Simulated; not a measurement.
Relaxed hypothetical WGe2 (fluorite type, space group Fm-3m):

```
WGe2
1.0
    0.00000     6.07811     6.07811
    3.03905     0.00000     3.03905
    3.03905     3.03905     0.00000
W Ge
2 4
Direct
  0.00000   0.00000   0.00000
  0.50000   0.00000   0.00000
  0.12500   0.25000   0.25000
  0.62500   0.25000   0.25000
  0.37500   0.75000   0.75000
  0.87500   0.75000   0.75000
```

In this cell atom 6 (Ge, nearest neighbour W at 2.632 Å; its periodic images, 4.3 Å or more away, move with it) is moved by s towards the nearest neighbour, unit vector (0.577, 0.577, 0.577); all other atoms and the cell stay fixed.

Computed with r2SCAN (plane waves to 500 eV, PAW, scalar-relativistic). k mesh 11×11×11 (Γ-centred), Fermi-Dirac smearing 0.05 eV. Left out: 2 of 11 points, with atoms too close for the PAW data. With partly filled bands, energies and forces of such displacements shift with the k mesh and the smearing. F∥ is the force on the atom along that direction. Spin-orbit coupling is left out, though W is heavy. WGe2 is run without spin polarisation. WGe2 was placed on the fluorite prototype; in this space group it isn't among the measured cells at hand, so it is a hypothetical phase, unless it forms under other conditions. WGe2 was relaxed with its symmetry unable to fall.

```tsv
s (Å)	F∥ (eV/Å)
-0.790	0.771
-0.632	0.752
-0.474	0.735
-0.316	0.669
-0.158	0.487
0.000	0.003
0.158	-1.106
0.316	-3.256
0.474	-7.061
```

**Question.** What is the force constant k = d²E/ds² of this move at s = 0?

**Answer.** 4.65 eV/Å². The forces along the line at the two nearest points give (0.487 − (-1.106)) / (2·0.158) = 5.04 eV/Å²; the next pair corrects for the finite step.

(A displaced cell: forces are minus the slopes of the energy, force constants its curvatures, and phonons follow from these.)
